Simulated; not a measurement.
Given:

Relaxed MoP (WC type, space group P-6m2):

```
MoP
1.0
    3.24080     0.00000     0.00000
   -1.62040     2.80662     0.00000
    0.00000     0.00000     3.19537
Mo P
1 1
Direct
  0.00000   0.00000   0.00000
  0.66667   0.33333   0.50000
```

The atoms are displaced by Q × the pattern below (from a DFPT mode at Γ, largest move 1; Q in Å), at fixed cell. It is one choice among 2 degenerate patterns.

| atom | x | y | z |
|---|---|---|---|
| Mo1 | 0.000 | 0.323 | 0.000 |
| P2 | 0.000 | -1.000 | 0.000 |

All values below come from PBE (plane waves to 420 eV, PAW, scalar-relativistic). k mesh 16×16×15 (Γ-centred), Fermi-Dirac smearing 0.05 eV. Energies are smeared free energies. With partly filled bands, energies and forces of such displacements shift with the k mesh and the smearing. MoP is run without spin polarisation. MoP was relaxed with its symmetry unable to fall. The zero of ΔE is the undisplaced structure.

The scan covers Q from -0.100 to 0.100 Å in 13 points.

Task: Which space group does the distorted structure have?

Result: Amm2 (No. 38), lowered from P-6m2.

Task: Is the energy the same for displacements of ±0.100 Å, and if not, which side lies higher?

Result: Not even: the negative side lies higher at ±0.100 Å.

Task: What is the energy change at Q = 0.100 Å?

Result: 112 meV/cell.

Task: What harmonic wavenumber does the curvature at Q = 0 give?

Result: 397 cm⁻¹.

(For displaced atoms, the force is minus the slope of the energy, and its curvature is a force constant, which sets phonon frequencies.)
